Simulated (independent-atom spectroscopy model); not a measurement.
## X-ray reflectivity of LiNbO₃ / SiC

Calculated: specular X-ray reflectivity by Parratt recursion with Névot-Croce roughness and Henke factors; no beam divergence or background; θ is the grazing angle of incidence, not 2θ. Photon energy 8047.8 eV; layers from the top.

```
 layer  density (g/cm³)  thickness (nm)  roughness of its top (nm)
LiNbO₃             4.53            2.78                       0.64
   SiC             3.21       substrate                       0.93
```

(θ (°), log₁₀ R): (0.100, -0.01), (0.150, -0.02), (0.200, -0.03), (0.250, -0.06), (0.300, -0.87), (0.350, -1.28), (0.400, -1.57), (0.450, -1.80), (0.500, -1.99), (0.550, -2.17), (0.600, -2.34), (0.650, -2.49), (0.700, -2.65), (0.750, -2.79), (0.800, -2.94), (0.850, -3.08), (0.900, -3.23), (0.950, -3.37), (1.000, -3.51), (1.050, -3.66), (1.100, -3.80), (1.150, -3.94), (1.200, -4.08), (1.250, -4.22), (1.300, -4.36), (1.350, -4.49), (1.400, -4.62), (1.450, -4.74), (1.500, -4.86), (1.550, -4.98), (1.600, -5.09), (1.650, -5.20), (1.700, -5.30), (1.750, -5.41), (1.800, -5.51), (1.850, -5.62), (1.900, -5.72), (1.950, -5.83), (2.000, -5.94), (2.050, -6.05), (2.100, -6.16), (2.150, -6.28), (2.200, -6.39), (2.250, -6.51), (2.300, -6.63), (2.350, -6.75), (2.400, -6.88), (2.450, -7.00), (2.500, -7.13), (2.550, -7.25)

The reflectivity stays below one half from 0.3° on. Away from its ends the grid shows no minima deeper than 0.02 in log₁₀ R, and log₁₀ R is -7.3 at 2.55°.
